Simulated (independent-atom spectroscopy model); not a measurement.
Calculated: angle-resolved photoelectron peak ratio of a uniform film on a substrate, with effective attenuation lengths from TPP-2M inelastic mean free paths (nominal band gaps) corrected for elastic scattering by the single-scattering albedo, Dirac-Hartree-Slater cross sections, magic-angle geometry in the dipole approximation. Angles are from the surface normal. Film W (17.99 g/cm³) on SiC (3.21 g/cm³), photon energy 5414.7 eV, peaks W 3d5/2 (film) and Si 1s (substrate).

Attenuation lengths: 3.28 nm for the film peak in the film, 3.25 nm for the substrate peak in the film and 5.94 nm in the substrate.

Problem. The model is R = R∞·[1 − exp(−d/(L_f cos θ))]/exp(−d/(L_s cos θ)), with L_f and L_s the lengths of the film and substrate peaks in the film, and R∞ = 2.507 the ratio of the two bulk signals. How thick is the film?

| emission angle (°) | film/substrate ratio |
| --- | --- |
| 0 | 0.459 |
| 10 | 0.466 |
| 20 | 0.491 |
| 30 | 0.537 |
| 40 | 0.615 |
| 45 | 0.673 |
| 50 | 0.749 |
| 55 | 0.854 |

Solution. d = 0.55 nm. At normal emission 1 − exp(−d/L_f) = 0.154 and exp(−d/L_s) = 0.844, which gives R ≈ 0.459.
